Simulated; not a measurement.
A starting guess for AlRu:

```xyz
2
Lattice="0.0000 2.4247 2.4247 2.4247 0.0000 2.4247 2.4247 2.4247 0.0000" Properties=species:S:1:pos:R:3 pbc="T T T"
Ru     0.0000     0.0000     0.0000
Al     2.4247     2.4247     2.4247
```

Problem. What pressure does DFT-PBE with PAW potentials find here?

Solution. 13.8 GPa.

Problem. Cell and atoms are relaxed under the start's symmetry. What changes?

Solution. The volume grows by 8.4 % and the energy changes by -48 meV/atom; space group Fm-3m. Structure at the end of this first relaxation, on a 12×12×12 k-mesh:
```xyz
2
Lattice="0.0000 2.4907 2.4907 2.4907 0.0000 2.4907 2.4907 2.4907 0.0000" Properties=species:S:1:pos:R:3 pbc="T T T"
Ru     0.0000     0.0000     0.0000
Al     2.4907     2.4907     2.4907
```

The start of the workflow was typed in or built on a structure type; neither database checked (COD, Materials Project) lists it. COD files the formula under space group No. 221. That is the known CsCl-type phase; the rocksalt-type cell here is hypothetical. Symmetry was held in the PBE relaxation; whether a distortion lowers the energy is not shown. The run is not spin-polarised.

Potentials: the earlier of the program's two PAW sets.
